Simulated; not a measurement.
### Question
Free-standing sheets of WGe2N4, MA2Z4 (prismatic core, outer Z over the empty site)-type layer and C6H, diamond (111) sheet of 6 bilayers layer are relaxed with DFT-PBE with PAW potentials. Aligned at the vacuum level, what band offsets and what type of junction result?

### Answer
WGe2N4: VBM -5.29, CBM -4.03 eV; C6H: VBM -3.53, CBM -0.83 eV. Valence offset 1.76 eV (C6H higher), conduction offset 3.20 eV (WGe2N4 lower): type III (broken gap).

Mismatch of the primitive lattice constants: 3.022 against 2.527 Å, 19.6 %.

Natural alignment of Kohn–Sham levels: no interface dipole, strain or quasiparticle shift.

All cells were relaxed under the symmetry of their starts (and spin orders); stability against distortions was not tested throughout. Rows with no word on spin ran without spin polarisation. Scalar-relativistic: spin–orbit coupling is off unless named, which matters more the heavier the elements. Constructed layers (a layer type filled with these elements): WGe2N4, MA2Z4 (prismatic core, outer Z over the empty site)-type layer; C6H, diamond (111) sheet of 6 bilayers layer.

Potentials: the later of the program's two PAW sets.
